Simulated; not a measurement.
The cell whose phonons are given is a generated cell of Be: the first start was made by placing the elements on the sites of a structure type, and the end was not matched to a known phase here, so it may be hypothetical. Known forms of Be include space group No. 194.

Phonons of a relaxed structure of Be by density-functional perturbation theory (low response-accuracy setting, no LO–TO term) at Γ and zone-boundary points with q components 0 or ½ of the primitive reciprocal vectors. Level of theory: r2SCAN (plane waves to 500 eV, PAW, scalar-relativistic). Γ-centred k-mesh 16×16×22, Fermi–Dirac smearing 0.05 eV. The values are rounded to 5 cm⁻¹; in metals and narrow-gap cells they move by 10 % and more with mesh and smearing.

```
CELL_PARAMETERS angstrom
      3.56864     0.00000     0.00000
     -1.78432     3.09054     0.00000
      0.00000     0.00000     2.19710
ATOMIC_POSITIONS crystal
  Be 0.00000 0.00000 0.00000
  Be 0.33333 0.66667 0.50000
  Be 0.66667 0.33333 0.50000
```

Space group P6/mmm (No. 191).

Q: Are there soft modes? Where, and how strong?

A: It is dynamically unstable: imaginary modes at Γ (365i cm⁻¹), M (½, 0, 0) (255i cm⁻¹).

Q: Give the phonon wavenumbers.

A: 
| q | wavenumbers (cm⁻¹; i marks imaginary) |
|---|---|
| Γ | 365i, 0 (×3), 470 (×2), 475, 675 (×2) |
| M (½, 0, 0) | 255i, 70i, 260, 365, 390, 450, 525, 640, 725 |
| A (0, 0, ½) | 130 (×2), 385 (×2), 580, 655, 680, 700 (×2) |
| L (½, 0, ½) | 225, 425, 470, 485, 605, 610, 630, 645, 700 |

Q: The atoms are displaced along the most unstable mode at Γ (largest move 0.15 Å) and cell and atoms are relaxed. What results?

A: The pattern moves Be by 1.00 (largest amplitude of each element, relative to the largest of all) and lowers the symmetry to P-3m1 (No. 164) in a cell of 3 atoms. On relaxation it does not go back: it reaches Im-3m (No. 229), bcc (W type), 0.09 eV/atom below the parent; volume -3.3 %.

```cif
data_Be2
_chemical_formula_sum 'Be2'
_space_group_name_H-M_alt 'Im-3m'
_space_group_IT_number 229
_space_group_name_Hall '-I 4 2 3'
_cell_length_a 2.49971
_cell_length_b 2.49971
_cell_length_c 2.49971
_cell_angle_alpha 90.000
_cell_angle_beta 90.000
_cell_angle_gamma 90.000
loop_
_atom_site_label
_atom_site_type_symbol
_atom_site_symmetry_multiplicity
_atom_site_Wyckoff_symbol
_atom_site_fract_x
_atom_site_fract_y
_atom_site_fract_z
_atom_site_occupancy
Be1 Be 2 a 0.00000 0.00000 0.00000 1
```
(The calculation used a cell of 1 atom; values per cell refer to that cell.)

Q: The atoms are displaced along the most unstable mode at M (½, 0, 0) (largest move 0.15 Å) and cell and atoms are relaxed. What results?

A: The pattern moves Be by 1.00 (largest amplitude of each element, relative to the largest of all) and lowers the symmetry to Pmmn (No. 59) in a cell of 6 atoms. On relaxation it does not go back: it reaches Fm-3m (No. 225), fcc (Cu type), 0.11 eV/atom below the parent; volume -2.4 %.

```cif
data_Be4
_chemical_formula_sum 'Be4'
_space_group_name_H-M_alt 'Fm-3m'
_space_group_IT_number 225
_space_group_name_Hall '-F 4 2 3'
_cell_length_a 3.15956
_cell_length_b 3.15956
_cell_length_c 3.15956
_cell_angle_alpha 90.000
_cell_angle_beta 90.000
_cell_angle_gamma 90.000
loop_
_atom_site_label
_atom_site_type_symbol
_atom_site_symmetry_multiplicity
_atom_site_Wyckoff_symbol
_atom_site_fract_x
_atom_site_fract_y
_atom_site_fract_z
_atom_site_occupancy
Be1 Be 4 a 0.00000 0.00000 0.00000 1
```
(The calculation used a cell of 1 atom; values per cell refer to that cell.)

No spin polarisation in the result.
